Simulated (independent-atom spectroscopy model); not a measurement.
Simulated for a thin foil from relativistic binary-encounter-Bethe cross sections with tabulated yields, Coster-Kronig feeding and branching; no absorption or detector response. Only a fixed set of main lines is modelled (Kα, Kβ; from Sc Lℓ, Lη, Lα, Lβ1-4,6,15, Lγ1-3; from Gd Mα and Mβ, which are rough), and Siegbahn partners within 80 eV are merged at their weighted mean. Lines under 0.5 % are left out. Conditions: 200 keV beam, spectrum up to 20 keV.

Question: Which composition gives this spectrum?

| energy (keV) | relative intensity |
| --- | --- |
| 0.678 | 4.3 |
| 0.693 | 1.2 |
| 0.776 | 49.5 |
| 0.791 | 14.1 |
| 0.866 | 2.7 |
| 1.037 | 4.9 |
| 1.068 | 1.9 |
| 1.188 | 100.0 |
| 1.219 | 42.3 |
| 1.291 | 5.5 |
| 1.348 | 43.6 |
| 1.388 | 15.5 |
| 5.943 | 1.6 |
| 6.716 | 38.3 |
| 6.925 | 59.5 |
| 7.471 | 3.2 |
| 7.526 | 16.9 |
| 7.649 | 8.0 |
| 7.653 | 4.5 |
| 7.910 | 6.5 |
| 8.757 | 3.0 |
| 9.072 | 1.9 |
| 9.876 | 84.0 |
| 10.980 | 12.0 |

In this model the signal per atom, relative to the largest, is 0.910 for the peak at 6.925, 0.917 for the peak at 1.188, 1.00 for the peak at 1.348.

A. Ho₂CoGe₂
B. HoCoGe
C. HoCo₆Ge₆
D. Ho₂Co₃Ge₅

Answer: D. Assignments: 0.678 Co Lℓ, 0.693 Co Lη, 0.776 Co Lα1,2, 0.791 Co Lβ1, 0.866 Co Lβ3,4, 1.037 Ge Lℓ, 1.068 Ge Lη, 1.188 Ge Lα1,2, 1.219 Ge Lβ1, 1.291 Ge Lβ3,4, 1.348 Ho Mα1,2, 1.388 Ho Mβ, 5.943 Ho Lℓ, 6.716 Ho Lα1,2, 6.925 Co Kα1,2, 7.471 Ho Lβ4, 7.526 Ho Lβ1, 7.649 Co Kβ1,3, 7.653 Ho Lβ3, 7.910 Ho Lβ2,15, 8.757 Ho Lγ1, 9.072 Ho Lγ2,3, 9.876 Ge Kα1,2, 10.980 Ge Kβ1,3. Intensity over signal per atom gives Co 59.5/0.910 ≈ 65, Ge 100.0/0.917 ≈ 110, Ho 43.6/1.00 ≈ 44, in the ratio 3 : 5 : 2.
